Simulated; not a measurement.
An input:

Input:
```yaml
crystal:
  lattice:
    - [0.0, 5.899581, 5.899581]
    - [5.899581, 0.0, 5.899581]
    - [5.899581, 5.899581, 0.0]
  atoms:
    - { symbol: Cs, position: [0.25, 0.25, 0.25] }
    - { symbol: Cs, position: [0.75, 0.75, 0.75] }
    - { symbol: Sn, position: [0.0, 0.0, 0.0] }
    - { symbol: I, position: [0.763, 0.237, 0.237] }
    - { symbol: I, position: [0.237, 0.763, 0.763] }
    - { symbol: I, position: [0.237, 0.763, 0.237] }
    - { symbol: I, position: [0.763, 0.237, 0.763] }
    - { symbol: I, position: [0.237, 0.237, 0.763] }
    - { symbol: I, position: [0.763, 0.763, 0.237] }
kpoints:
  mp_grid: { grid: [4, 4, 4] }
basis: { xc_grid: 2 }
hamiltonian:
  xc: pbesol
  pseudopotentials: { kind: paw }
scf:
  occupations: { method: gaussian, width: 0.05 }
relax:
  f_tol: 0.02
  max_steps: 150
  cell: {}
output: { eigenvalues: true }
```

### Question
How many symmetry operations and irreducible k-points will the run report?

### Answer
48 operations, 8 of 64 k-points.

### Question
With a cutoff of 420 eV, how many plane waves at Γ?

### Answer
7991.

It took about 50 core-seconds (a rough figure) on shared server cores.

Space group Fm-3m. The cell was relaxed with PBEsol under the symmetry of its start. Spin–orbit coupling is left out wherever it is not named.

Potentials: the later of the program's two PAW sets.

The program is a plane-wave DFT code.
